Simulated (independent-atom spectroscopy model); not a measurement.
Calculated for a thin film: kinematic factor at the mean atomic weight, Rutherford cross section in the laboratory frame with L'Ecuyer screening, area = atoms × cross section. Energy loss, isotope splitting and nuclear resonances are left out, resolution is ideal, and atoms about as light as the ion give no peak. Conditions: 2 MeV ⁷Li ions, scattering angle 170°.

Task: Every element of the compound shows at least one peak. Which elements are present, and in what ratio?

| energy (keV) | relative intensity |
| --- | --- |
| 1340 | 100.0 |
| 1461 | 26.5 |

In this model the signal per atom, relative to the largest, is 0.629 for the peak at 1340, 1.00 for the peak at 1461.

Result: YGa₆. Assignments: 1340 Ga, 1461 Y. Intensity over signal per atom gives Ga 100.0/0.629 ≈ 160, Y 26.5/1.00 ≈ 27, in the ratio 6 : 1.
